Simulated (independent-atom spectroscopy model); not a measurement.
Peak areas are calculated for a homogeneous solid (computed cross sections, dipole angular factors, TPP-2M paths, tabulated binding energies of the elements, no chemical shifts). The TPP-2M gap parameter is set to 0, which shortens the paths if the solid is an insulator. At this photon energy non-dipole terms are ignored and TPP-2M is extrapolated. Listed are full shells bound by more than 14 eV, with kinetic energy above 150 eV and area above 1 % of the strongest (a doublet is listed only if both partners pass the cuts on binding and kinetic energy, and then whole if its stronger partner passes 1 %); Auger lines and the 2s levels of N, O and F are left out, and shallow levels are bands in real solids. Conditions: photon energy 5414.7 eV, 54.7° between source and analyser; density 6.643 g/cm³.

**Question.** Every element of the compound shows at least one peak. Which elements are present, and in what ratio?

```
binding energy (eV)  relative intensity
               41.7                 2.0
               44.3                 1.2
               75.1                11.8
               77.3                 6.4
              122.5                17.2
              141.2                11.5
              146.2                 6.3
              204.7                12.9
              346.2                 3.3
              349.7                 1.7
              438.4                 8.8
              932.7                84.4
              952.3                45.2
             1096.7               100.0
             1323.6                72.9
             1359.1                39.3
             1527.0                64.6
             4038.5                47.8
```

In this model the signal per atom, relative to the largest, is 0.763 for the peak at 1323.6, 1.00 for the peak at 4038.5, 0.524 for the peak at 1096.7.

**Answer.** CaCu₄As₂. Assignments: 41.7 As 3d, 44.3 Ca 3s, 75.1 Cu 3p3/2, 77.3 Cu 3p1/2, 122.5 Cu 3s, 141.2 As 3p3/2, 146.2 As 3p1/2, 204.7 As 3s, 346.2 Ca 2p3/2, 349.7 Ca 2p1/2, 438.4 Ca 2s, 932.7 Cu 2p3/2, 952.3 Cu 2p1/2, 1096.7 Cu 2s, 1323.6 As 2p3/2, 1359.1 As 2p1/2, 1527.0 As 2s, 4038.5 Ca 1s. Intensity over signal per atom gives As 72.9/0.763 ≈ 96, Ca 47.8/1.00 ≈ 48, Cu 100.0/0.524 ≈ 190, in the ratio 2 : 1 : 4.
